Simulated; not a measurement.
According to plane-wave PAW PBE, Ti₃IrC₂ in the hexagonal phase (P6_3/mmc; Ti on 4f, Ti on 2a, Ir on 2b, C on 4f) relaxes to a = 3.018 Å, c = 18.233 Å. C has 6 nearest neighbours from 2.08 Å (octahedral). Its formation energy from the elements is -76 kJ/mol-atom, with no fitted shifts.

Electronic character: metallic (no gap). Gap from PBE with spin–orbit coupling: none (metallic).

The bulk modulus is 223 GPa.

The start of the workflow was typed in or built on a structure type; neither database checked (COD, Materials Project) lists it. Whether it is the stable phase at ambient conditions was not checked. The cell was relaxed with PBE under the symmetry of its start; whether a distortion lowers the energy is not shown. No spin polarisation was allowed. The references are the lowest solids computed at this level, not always the standard phases. Scalar-relativistic: spin–orbit coupling is off unless named, which matters more the heavier the elements.

Potentials: the earlier of the program's two PAW sets.
